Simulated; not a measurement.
**Hf3Ge, a known structure type with other elements, at an estimated volume**

```
Ge Hf
1.0
     5.59781    0.00000    0.00000
     0.00000    5.59781    0.00000
     0.00000    0.00000    5.59781
Ge Hf
2 6
Direct
  0.00000 0.00000 0.00000
  0.50000 0.50000 0.50000
  0.25000 0.00000 0.50000
  0.50000 0.75000 0.00000
  0.75000 0.00000 0.50000
  0.50000 0.25000 0.00000
  0.00000 0.50000 0.75000
  0.00000 0.50000 0.25000
```

Single point with r2SCAN, no spin polarisation. Cutoff 500 eV, PAW datasets, 5×5×5 Γ-centred k mesh, cold filling (width 0.0181 eV).

**Question.** What happens at the Fermi level?

**Answer.** It is a metal, with about 8.8 states/eV a cell as the mean within 0.25 eV of the Fermi level, mostly Hf d (85 %).

**Question.** Is the cell too large or too small?

**Answer.** The pressure is -10.0 GPa (compression positive), so with the atoms held at these fractions the cell would first shrink.

**Question.** Give the Bader charges.

**Answer.** Bader charges in e: Hf +0.54, Ge -1.63. In the mean Hf gives up most and Ge takes most.

**Question.** Is it stable against the elements?

**Answer.** -0.18 eV an atom against the elements' usual phases (free molecules for gases, crystals otherwise, with no correction for O₂ or N₂), so it is bound against them; other compounds may still compete. Relaxing would lower it.

Origin: a known structure type with other elements, at an estimated volume, so it need not be a known compound.

Timing: the run behind this (8 atoms in its input) took 2.2 min of wall time on one thread (processor not recorded). The program was a development build.
